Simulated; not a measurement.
**Question.** Each is relaxed and computed with r²SCAN (plane waves, PAW). Which is the only one with a gap?
A) MgNi2P, Pnma (Mg on 4c, Ni on 8d, P on 4c)
B) CoMoP, Pnma (Co on 4c, Mo on 4c, P on 4c)
C) Cs2P2Pd, Cmcm (Cs on 4c, Cs on 4c, P on 8g, Pd on 4a)
D) InPPd5, P4/mmm (In on 1c, P on 1b, Pd on 4i, Pd on 1a)

**Answer.** C, Cs2P2Pd, Cmcm (Cs on 4c, Cs on 4c, P on 8g, Pd on 4a). Cs2P2Pd: gap 1.16 eV (indirect); InPPd5: metal; CoMoP: metal; MgNi2P: metal. Standing as an ambient phase not checked: Cs2P2Pd, Cmcm (Cs on 4c, Cs on 4c, P on 8g, Pd on 4a); InPPd5, P4/mmm (In on 1c, P on 1b, Pd on 4i, Pd on 1a); CoMoP, Pnma (Co on 4c, Mo on 4c, P on 4c); MgNi2P, Pnma (Mg on 4c, Ni on 8d, P on 4c). All cells were relaxed under the symmetry of their starts (and spin orders); stability against distortions was not tested throughout. Rows with no word on spin ran without spin polarisation. Scalar-relativistic: spin–orbit coupling is off unless named, which matters more the heavier the elements.

Potentials: the later of the program's two PAW sets.
